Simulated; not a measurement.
A starting guess for SrVO3:

```
CELL_PARAMETERS angstrom
      3.82046     0.00000     0.00000
      0.00000     3.82046     0.00000
      0.00000     0.00000     3.82046
ATOMIC_POSITIONS crystal
  Sr 0.00000 0.00000 0.00000
  V  0.50000 0.50000 0.50000
  O  0.00000 0.50000 0.50000
  O  0.50000 0.50000 0.00000
  O  0.50000 0.00000 0.50000
```

Spin-polarised; directions of the starting spins, atom by atom: 0 ↑ 0 0 0.

### Question
What pressure does plane-wave PAW PBEsol find here?

### Answer
-1.3 GPa.

### Question
Cell and atoms are relaxed under the start's symmetry. What changes?

### Answer
The volume shrinks by 0.6 % and the energy changes by 0 meV/atom; space group Pm-3m. Structure at the end of this first relaxation, on a coarse k-mesh:
```
CELL_PARAMETERS angstrom
      3.81228     0.00000     0.00000
      0.00000     3.81228     0.00000
      0.00000     0.00000     3.81228
ATOMIC_POSITIONS crystal
  Sr 0.00000 0.00000 0.00000
  V  0.50000 0.50000 0.50000
  O  0.00000 0.50000 0.50000
  O  0.50000 0.50000 0.00000
  O  0.50000 0.00000 0.50000
```

The cell was relaxed with PBEsol under the symmetry of its start. The relaxation was spin-polarised and ended ferromagnetic with a small moment of 0.5 μB per cell, nearly all on V; other magnetic states were not compared. No Hubbard U is applied.

Potentials: the later of the program's two PAW sets.
